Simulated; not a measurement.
## Bands of CmBi

```
Cm Bi
1.0
     0.00000    3.16400    3.16400
     3.16400    0.00000    3.16400
     3.16400    3.16400    0.00000
Cm Bi
1 1
Direct
  0.50000 0.50000 0.50000
  0.00000 0.00000 0.00000
```

Atoms are numbered in the order listed.

The cell is COD entry 1527406, as deposited and not checked against the literature; nothing was relaxed.

Semilocal functionals without a Hubbard term describe localised f shells poorly; where the shell is localised, the real material differs.

Runs of this kind can end on a higher state of the open shell or of the magnetic order, so this needn't be the ground state of the method.

No spin–orbit coupling, which matters for the heavy atoms here.

The calculation used DFT, r2SCAN, all-electron LAPW, scalar-relativistic.

Numerical set-up: a Γ-centred 9×9×9 k mesh, Fermi–Dirac smearing of 0.05 eV, basis error target 0.25 meV/atom, spin-polarised from start moments Cm1 7 μB, ending with a cell moment of 7.00 μB.

Points in fractions of the reciprocal vectors of this cell: Γ (0, 0, 0), X (0.5, 0, 0.5), U (0.625, 0.25, 0.625), K (0.375, 0.375, 0.75), L (0.5, 0.5, 0.5), W (0.5, 0.25, 0.75). The path joins them by straight lines in the order Γ–X–U–K–Γ–L–W–X; legs that retrace an earlier one aren't tabulated. Energies are in eV from the Fermi level.

Problem. Metal or insulator at this level of theory?

Solution. No gap opens: metallic or semimetallic.

Problem. Tabulate bands 29 to 35 of the spin-down channel, counted from the lowest band of the run, along the path.

Solution. 
```json
{"k (1/Å)": "0.00", "point": "Γ", "band 29": "-11.96", "band 30": "-0.47", "band 31": "-0.47", "band 32": "-0.47", "band 33": "1.03", "band 34": "1.46", "band 35": "1.46"}
{"k (1/Å)": "0.20", "point": "", "band 29": "-11.80", "band 30": "-1.35", "band 31": "-0.59", "band 32": "-0.59", "band 33": "0.96", "band 34": "1.38", "band 35": "1.38"}
{"k (1/Å)": "0.40", "point": "", "band 29": "-11.45", "band 30": "-2.62", "band 31": "-0.81", "band 32": "-0.81", "band 33": "0.74", "band 34": "1.30", "band 35": "1.30"}
{"k (1/Å)": "0.60", "point": "", "band 29": "-11.16", "band 30": "-3.14", "band 31": "-0.96", "band 32": "-0.96", "band 33": "0.41", "band 34": "1.28", "band 35": "1.28"}
{"k (1/Å)": "0.79", "point": "", "band 29": "-11.09", "band 30": "-2.84", "band 31": "-1.01", "band 32": "-1.01", "band 33": "0.15", "band 34": "1.23", "band 35": "1.25"}
{"k (1/Å)": "0.99", "point": "X", "band 29": "-11.10", "band 30": "-2.50", "band 31": "-1.02", "band 32": "-1.02", "band 33": "0.06", "band 34": "1.22", "band 35": "1.23"}
{"k (1/Å)": "1.06", "point": "", "band 29": "-11.09", "band 30": "-2.50", "band 31": "-1.17", "band 32": "-1.04", "band 33": "0.14", "band 34": "1.22", "band 35": "1.23"}
{"k (1/Å)": "1.13", "point": "", "band 29": "-11.05", "band 30": "-2.48", "band 31": "-1.52", "band 32": "-1.12", "band 33": "0.31", "band 34": "1.22", "band 35": "1.22"}
{"k (1/Å)": "1.20", "point": "", "band 29": "-10.99", "band 30": "-2.45", "band 31": "-1.95", "band 32": "-1.24", "band 33": "0.49", "band 34": "1.21", "band 35": "1.22"}
{"k (1/Å)": "1.27", "point": "", "band 29": "-10.92", "band 30": "-2.41", "band 31": "-2.40", "band 32": "-1.37", "band 33": "0.67", "band 34": "1.21", "band 35": "1.21"}
{"k (1/Å)": "1.34", "point": "U", "band 29": "-10.84", "band 30": "-2.83", "band 31": "-2.36", "band 32": "-1.52", "band 33": "0.83", "band 34": "1.19", "band 35": "1.21"}
{"k (1/Å)": "1.47", "point": "", "band 29": "-10.79", "band 30": "-3.03", "band 31": "-2.29", "band 32": "-1.68", "band 33": "0.93", "band 34": "1.16", "band 35": "1.22"}
{"k (1/Å)": "1.59", "point": "", "band 29": "-10.76", "band 30": "-3.15", "band 31": "-2.17", "band 32": "-1.88", "band 33": "1.04", "band 34": "1.11", "band 35": "1.24"}
{"k (1/Å)": "1.71", "point": "", "band 29": "-10.76", "band 30": "-3.15", "band 31": "-2.17", "band 32": "-1.88", "band 33": "1.04", "band 34": "1.11", "band 35": "1.24"}
{"k (1/Å)": "1.83", "point": "", "band 29": "-10.79", "band 30": "-3.03", "band 31": "-2.29", "band 32": "-1.68", "band 33": "0.93", "band 34": "1.16", "band 35": "1.22"}
{"k (1/Å)": "1.95", "point": "K", "band 29": "-10.84", "band 30": "-2.83", "band 31": "-2.36", "band 32": "-1.52", "band 33": "0.83", "band 34": "1.19", "band 35": "1.21"}
{"k (1/Å)": "2.16", "point": "", "band 29": "-10.69", "band 30": "-3.70", "band 31": "-2.10", "band 32": "-1.85", "band 33": "1.10", "band 34": "1.12", "band 35": "1.21"}
{"k (1/Å)": "2.37", "point": "", "band 29": "-10.87", "band 30": "-3.66", "band 31": "-1.84", "band 32": "-1.67", "band 33": "1.02", "band 34": "1.19", "band 35": "1.23"}
{"k (1/Å)": "2.58", "point": "", "band 29": "-11.33", "band 30": "-2.72", "band 31": "-1.42", "band 32": "-1.11", "band 33": "0.93", "band 34": "1.26", "band 35": "1.28"}
{"k (1/Å)": "2.79", "point": "", "band 29": "-11.78", "band 30": "-1.32", "band 31": "-0.80", "band 32": "-0.64", "band 33": "0.97", "band 34": "1.36", "band 35": "1.38"}
{"k (1/Å)": "3.01", "point": "Γ", "band 29": "-11.96", "band 30": "-0.47", "band 31": "-0.47", "band 32": "-0.47", "band 33": "1.03", "band 34": "1.46", "band 35": "1.46"}
{"k (1/Å)": "3.18", "point": "", "band 29": "-11.84", "band 30": "-1.05", "band 31": "-0.66", "band 32": "-0.66", "band 33": "0.99", "band 34": "1.39", "band 35": "1.39"}
{"k (1/Å)": "3.35", "point": "", "band 29": "-11.51", "band 30": "-2.24", "band 31": "-1.10", "band 32": "-1.10", "band 33": "0.93", "band 34": "1.30", "band 35": "1.30"}
{"k (1/Å)": "3.52", "point": "", "band 29": "-11.05", "band 30": "-3.41", "band 31": "-1.57", "band 32": "-1.57", "band 33": "0.93", "band 34": "1.23", "band 35": "1.23"}
{"k (1/Å)": "3.69", "point": "", "band 29": "-10.64", "band 30": "-4.27", "band 31": "-1.90", "band 32": "-1.90", "band 33": "0.98", "band 34": "1.20", "band 35": "1.20"}
{"k (1/Å)": "3.87", "point": "L", "band 29": "-10.46", "band 30": "-4.59", "band 31": "-2.02", "band 32": "-2.02", "band 33": "1.01", "band 34": "1.19", "band 35": "1.19"}
{"k (1/Å)": "4.01", "point": "", "band 29": "-10.49", "band 30": "-4.47", "band 31": "-2.03", "band 32": "-1.98", "band 33": "1.02", "band 34": "1.18", "band 35": "1.19"}
{"k (1/Å)": "4.15", "point": "", "band 29": "-10.58", "band 30": "-4.12", "band 31": "-2.06", "band 32": "-1.90", "band 33": "1.05", "band 34": "1.15", "band 35": "1.20"}
{"k (1/Å)": "4.29", "point": "", "band 29": "-10.69", "band 30": "-3.60", "band 31": "-2.10", "band 32": "-1.86", "band 33": "1.07", "band 34": "1.12", "band 35": "1.23"}
{"k (1/Å)": "4.43", "point": "", "band 29": "-10.78", "band 30": "-3.03", "band 31": "-2.14", "band 32": "-1.97", "band 33": "1.07", "band 34": "1.08", "band 35": "1.25"}
{"k (1/Å)": "4.57", "point": "W", "band 29": "-10.81", "band 30": "-2.67", "band 31": "-2.15", "band 32": "-2.15", "band 33": "1.07", "band 34": "1.07", "band 35": "1.26"}
{"k (1/Å)": "4.67", "point": "", "band 29": "-10.84", "band 30": "-2.54", "band 31": "-2.30", "band 32": "-1.96", "band 33": "0.96", "band 34": "1.14", "band 35": "1.25"}
{"k (1/Å)": "4.77", "point": "", "band 29": "-10.91", "band 30": "-2.40", "band 31": "-2.18", "band 32": "-1.72", "band 33": "0.78", "band 34": "1.18", "band 35": "1.24"}
{"k (1/Å)": "4.87", "point": "", "band 29": "-11.00", "band 30": "-2.46", "band 31": "-1.68", "band 32": "-1.44", "band 33": "0.52", "band 34": "1.20", "band 35": "1.23"}
{"k (1/Å)": "4.96", "point": "", "band 29": "-11.07", "band 30": "-2.49", "band 31": "-1.22", "band 32": "-1.16", "band 33": "0.22", "band 34": "1.22", "band 35": "1.23"}
{"k (1/Å)": "5.06", "point": "X", "band 29": "-11.10", "band 30": "-2.50", "band 31": "-1.02", "band 32": "-1.02", "band 33": "0.06", "band 34": "1.22", "band 35": "1.23"}
```

Cost: the run behind this (2 atoms in its input) took 3.2 min on one thread (processor not recorded). The program was a development build.
